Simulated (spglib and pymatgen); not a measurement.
Space group Pnma (No. 62); a = 12.0278 Å, b = 4.2250 Å, c = 4.2750 Å, α = β = γ = 90.00°

```tsv
atom	site	symmetry	x	y	z
Pb	4c	.m.	0.3714	0.2500	0.3351
S	4c	.m.	0.1436	0.2500	0.3921
```

Question: Generate every atomic position in the conventional cell.

Answer: 8 atoms, in fractional coordinates:

| atom | x | y | z |
|---|---|---|---|
| Pb | 0.1286 | 0.7500 | 0.8351 |
| Pb | 0.3714 | 0.2500 | 0.3351 |
| Pb | 0.6286 | 0.7500 | 0.6649 |
| Pb | 0.8714 | 0.2500 | 0.1649 |
| S | 0.1436 | 0.2500 | 0.3921 |
| S | 0.3564 | 0.7500 | 0.8921 |
| S | 0.6436 | 0.2500 | 0.1079 |
| S | 0.8564 | 0.7500 | 0.6079 |

The structure is the DFT-relaxed one (GGA, GGA+U or r2SCAN) of Materials Project entry mp-1078500. (spglib and pymatgen; tolerance 0.01 Å.)
